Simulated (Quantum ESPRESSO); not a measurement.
K2TeCl6, space group Fm-3m (No. 225):

```
K2Cl6Te
1.0
    0.00000     5.07338     5.07338
    5.07338     0.00000     5.07338
    5.07338     5.07338     0.00000
K Te Cl
2 1 6
Direct
  0.75000   0.75000   0.75000
  0.25000   0.25000   0.25000
  0.00000   0.00000   0.00000
  0.25052   0.25052   0.74948
  0.74948   0.74948   0.25052
  0.74948   0.25052   0.25052
  0.25052   0.74948   0.74948
  0.25052   0.74948   0.25052
  0.74948   0.25052   0.74948
```
The geometry is a computed Materials Project entry, not a measured one. It is K2TeCl6 in Fm-3m; whether this form has been observed was not checked. Stability against distortions was not tested. Forces on the atoms reach 0.16 eV/Å at this level.

```tsv
site	Wyckoff letter	site symmetry
K	c	-43m
Te	a	m-3m
Cl	e	4mm
```

Cores are frozen. Against all-electron runs on small test molecules, this scheme's |Vzz| missed by −3 to −9 % on Cl.

Problem. Where does symmetry force the field gradient to vanish or to be axial, and what does the PAW reconstruction of the field gradient on a scalar-relativistic PBE ground state (a modified build of Quantum ESPRESSO, JTH datasets) give?

Solution. 
```
site                                by symmetry  Vzz (a.u.)   η_Q
----  -----------------------------------------  ----------  ----
K                         vanishes (cubic site)           0     –
Te                        vanishes (cubic site)           0     –
Cl    axial, η = 0 (an axis of order 3 or more)       1.587  0.00
```
